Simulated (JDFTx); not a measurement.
An input for JDFTx (a modified build) (Ba(110), linear PCM (GLSSA13), water, 1 M NaF; bohr, hartree) and the course of its log:

```
lattice \
  8.6392206539 0.0000000000 0.0000000000 \
  0.0000000000 12.2177030053 0.0000000000 \
  0.0000000000 0.0000000000 43.2747282539
coords-type Lattice
ion Ba 0.5000000000 0.5000000000 -0.1489050313 0
ion Ba 0.0000000000 0.0000000000 -0.0499091560 0
ion Ba 0.5000000000 0.5000000000 0.0499091560 0
ion Ba 0.0000000000 0.0000000000 0.1489050313 0
ion-species pseudo/ba_pbe_v1.upf
elec-cutoff 20 100
elec-ex-corr gga-PBE
coulomb-interaction Slab 001
coulomb-truncation-embed 0 0 0
kpoint-folding 6 4 1
elec-smearing Fermi 0.01
elec-n-bands 30
electronic-scf nIterations 100 energyDiffThreshold 1e-08
fluid LinearPCM
pcm-variant GLSSA13
fluid-solvent H2O
fluid-cation Na+ 1
fluid-anion F- 1
fluid-minimize nIterations 400 knormThreshold 1e-12
wavefunction read vac.wfns
elec-initial-eigenvals vac.eigenvals
dump-name f0.$VAR
dump End State Ecomponents EigStats BandEigs Forces ElecDensity IonicPositions Fillings Kpoints Dtot FluidDebug BoundCharge FluidDensity
```

```
[one cycle in 5 is shown, and the last three; fluid-solver lines are left out]
	FillingsUpdate:  mu: -0.079486769  nElectrons: 40.000000
SCF: Cycle:  0   F: -102.725929731799027   dF: -5.211e-03   |Residual|: 1.838e-02   |deigs|: 1.324e-03
	FillingsUpdate:  mu: -0.053130778  nElectrons: 40.000000
SCF: Cycle:  5   F: -102.734800095310291   dF: +9.803e-04   |Residual|: 7.229e-03   |deigs|: 3.555e-03
	FillingsUpdate:  mu: -0.051822257  nElectrons: 40.000000
SCF: Cycle: 10   F: -102.735980532371599   dF: -8.198e-05   |Residual|: 4.414e-03   |deigs|: 1.625e-04
	FillingsUpdate:  mu: -0.058436213  nElectrons: 40.000000
SCF: Cycle: 15   F: -102.737773306130123   dF: -7.223e-04   |Residual|: 2.936e-03   |deigs|: 1.995e-03
	FillingsUpdate:  mu: -0.054469372  nElectrons: 40.000000
SCF: Cycle: 20   F: -102.736961946406055   dF: +4.545e-04   |Residual|: 2.674e-03   |deigs|: 8.404e-04
	FillingsUpdate:  mu: -0.056359244  nElectrons: 40.000000
SCF: Cycle: 25   F: -102.737703920505624   dF: +1.764e-04   |Residual|: 2.998e-03   |deigs|: 8.121e-04
	FillingsUpdate:  mu: -0.059362140  nElectrons: 40.000000
SCF: Cycle: 30   F: -102.738698362525852   dF: -5.487e-04   |Residual|: 3.580e-03   |deigs|: 6.543e-04
	FillingsUpdate:  mu: -0.060437647  nElectrons: 40.000000
SCF: Cycle: 35   F: -102.739382625913848   dF: +5.477e-04   |Residual|: 3.567e-03   |deigs|: 2.853e-03
	FillingsUpdate:  mu: -0.062478783  nElectrons: 40.000000
SCF: Cycle: 40   F: -102.739515692706973   dF: -1.256e-03   |Residual|: 3.785e-03   |deigs|: 4.080e-03
	FillingsUpdate:  mu: -0.066567319  nElectrons: 40.000000
SCF: Cycle: 45   F: -102.741815903426712   dF: -1.458e-04   |Residual|: 5.908e-03   |deigs|: 9.373e-04
	FillingsUpdate:  mu: -0.065778509  nElectrons: 40.000000
SCF: Cycle: 50   F: -102.740147686642658   dF: +1.584e-03   |Residual|: 5.345e-03   |deigs|: 1.330e-03
	FillingsUpdate:  mu: -0.064107404  nElectrons: 40.000000
SCF: Cycle: 55   F: -102.738816130667146   dF: +1.072e-03   |Residual|: 4.719e-03   |deigs|: 1.486e-03
	FillingsUpdate:  mu: -0.064030910  nElectrons: 40.000000
SCF: Cycle: 60   F: -102.741092241095899   dF: -1.431e-04   |Residual|: 4.234e-03   |deigs|: 2.953e-04
	FillingsUpdate:  mu: -0.067729266  nElectrons: 40.000000
SCF: Cycle: 65   F: -102.742436387057865   dF: -5.504e-04   |Residual|: 3.262e-03   |deigs|: 4.017e-04
	FillingsUpdate:  mu: -0.066482026  nElectrons: 40.000000
SCF: Cycle: 70   F: -102.738330534489577   dF: +1.715e-03   |Residual|: 1.010e-02   |deigs|: 7.899e-04
	FillingsUpdate:  mu: -0.066545484  nElectrons: 40.000000
SCF: Cycle: 75   F: -102.742609788235242   dF: +3.726e-04   |Residual|: 4.420e-03   |deigs|: 4.670e-04
	FillingsUpdate:  mu: -0.068112274  nElectrons: 40.000000
SCF: Cycle: 80   F: -102.743635320591153   dF: +9.783e-05   |Residual|: 3.637e-03   |deigs|: 1.712e-04
	FillingsUpdate:  mu: -0.067568244  nElectrons: 40.000000
SCF: Cycle: 85   F: -102.743284850053087   dF: +2.935e-04   |Residual|: 3.801e-03   |deigs|: 3.702e-04
	FillingsUpdate:  mu: -0.062753099  nElectrons: 40.000000
SCF: Cycle: 90   F: -102.694364210670287   dF: +2.992e-02   |Residual|: 2.412e-02   |deigs|: 4.065e-03
	FillingsUpdate:  mu: -0.068647431  nElectrons: 40.000000
SCF: Cycle: 95   F: -102.743630253159452   dF: +6.137e-04   |Residual|: 8.004e-03   |deigs|: 1.140e-03
	FillingsUpdate:  mu: -0.069124138  nElectrons: 40.000000
SCF: Cycle: 97   F: -102.742650224438236   dF: +7.027e-04   |Residual|: 8.987e-03   |deigs|: 8.141e-04
	FillingsUpdate:  mu: -0.069201379  nElectrons: 40.000000
SCF: Cycle: 98   F: -102.744391462697990   dF: -1.741e-03   |Residual|: 6.185e-03   |deigs|: 9.595e-04
	FillingsUpdate:  mu: -0.068919689  nElectrons: 40.000000
SCF: Cycle: 99   F: -102.744212278903873   dF: +1.792e-04   |Residual|: 4.541e-03   |deigs|: 6.536e-04
SCF: None of the convergence criteria satisfied after 100 iterations.
IonicMinimize: Iter:   0  F: -102.744212278903873  |grad|_K:  0.000e+00
IonicMinimize: Converged (|grad|_K<1.000000e-04).
```

This run gave no converged result. The electronic loop ended without meeting its threshold, so the last energy, levels and forces aren't results.
